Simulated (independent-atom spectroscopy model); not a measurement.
# Microprobe k-ratios of K₂Sn₂O₃

Material: K₂Sn₂O₃, density 4.054 g/cm³ (from a cell in the Crystallography Open Database). Simulated microprobe data: single-scattering Monte Carlo (8000 tracks, Dirac elastic cross sections, Joy-Luo stopping), k-ratios against notional pure-element standards, absorption on the way out, no fluorescence or Coster-Kronig feeding. H to Be give no line. Absorption of lines under 1 keV comes from tables that are poor there, so their k-ratios are uncertain by tens of per cent; lines near an edge of the matrix are ill-defined too.

Beam 20 keV at normal incidence, take-off angle 40°.

| line | mass share (%) | k-ratio | k / mass fraction | escaping fraction | mean depth (nm) |
| --- | --- | --- | --- | --- | --- |
| K Kα | 21.5 | 0.217 | 1.01 | 0.86 | 660 |
| Sn Lα | 65.3 | 0.611 | 0.94 | 0.88 | 650 |
| O Kα | 13.2 | 0.0375 | 0.28 | 0.12 | 760 |

Run: 1.1 s of CPU time on 1 thread of Intel(R) Xeon(R) Processor @ 2.60GHz (shared host), peak memory 0.87 GiB. The time includes the standards where they had not yet been cached.
